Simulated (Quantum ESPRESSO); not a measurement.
```
CELL_PARAMETERS angstrom
      8.14813     0.00000     0.00000
      0.00000     5.06241     0.00000
      0.00000     0.00000    10.28633
ATOMIC_POSITIONS crystal
  Ba 0.72826 0.25000 0.40674
  Ba 0.27174 0.75000 0.59326
  Ba 0.77174 0.75000 0.90674
  Ba 0.22826 0.25000 0.09326
  Br 0.86152 0.75000 0.59199
  Br 0.13848 0.25000 0.40801
  Br 0.63848 0.25000 0.09199
  Br 0.36152 0.75000 0.90801
  Cl 0.49691 0.25000 0.64754
  Cl 0.50309 0.75000 0.35246
  Cl 0.00309 0.75000 0.14754
  Cl 0.99691 0.25000 0.85246
```
The geometry is a computed Materials Project entry, not a measured one. It is BaBrCl in Pnma; whether this form has been observed was not checked. Stability against distortions was not tested.

A lattice sum over point charges, one formal value an element (Ba +2, Br -1, Cl -1), with no Sternheimer factor, costs far less than a self-consistent run. Taken along the main axis of each site's self-consistent tensor, it gives:

| site | V along that axis, point charges (a.u.) |
|---|---|
| Br (atoms 5, 6, 7, 8) | 0.006 |
| Cl (atoms 9, 10, 11, 12) | -0.008 |

How do the values of the PAW reconstruction of the field gradient on a scalar-relativistic PBE ground state (a modified build of Quantum ESPRESSO, JTH datasets) compare?


| site | Vzz, PAW (a.u.) | PAW over point charges |
|---|---|---|
| Br | 0.320 | 50 |
| Cl | -0.139 | 18 |
  Cores are frozen. Against all-electron runs on small test molecules, this scheme's |Vzz| missed by −5 % on Br, −3 to −9 % on Cl. Ba had no test against all-electron runs. Spin–orbit coupling is left out, a limit on Ba. Where η passes 0.9 the sign of Vzz means little.
